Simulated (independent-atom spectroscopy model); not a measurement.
**BaEuHfNbO₆: microprobe k-ratios**

Material: BaEuHfNbO₆, density 7.814 g/cm³ (from a DFT-relaxed cell). Simulated microprobe data: single-scattering Monte Carlo (8000 tracks, Dirac elastic cross sections, Joy-Luo stopping), k-ratios against notional pure-element standards, absorption on the way out, no fluorescence or Coster-Kronig feeding. H to Be give no line. Absorption of lines under 1 keV comes from tables that are poor there, so their k-ratios are uncertain by tens of per cent; lines near an edge of the matrix are ill-defined too.

Beam 20 keV at normal incidence, take-off angle 40°.

```tsv
line	mass share (%)	k-ratio	k / mass fraction	escaping fraction	mean depth (nm)
Ba Lα	20.9	0.183	0.87	0.84	320
Eu Lα	23.1	0.208	0.90	0.89	300
Hf Lα	27.2	0.235	0.86	0.93	270
Nb Lα	14.1	0.0890	0.63	0.46	360
O Kα	14.6	0.0564	0.39	0.15	390
```

Run: 1.1 s of CPU time on 1 thread of Intel(R) Xeon(R) Processor @ 2.60GHz (shared host), peak memory 0.87 GiB. The time includes the standards where they had not yet been cached.
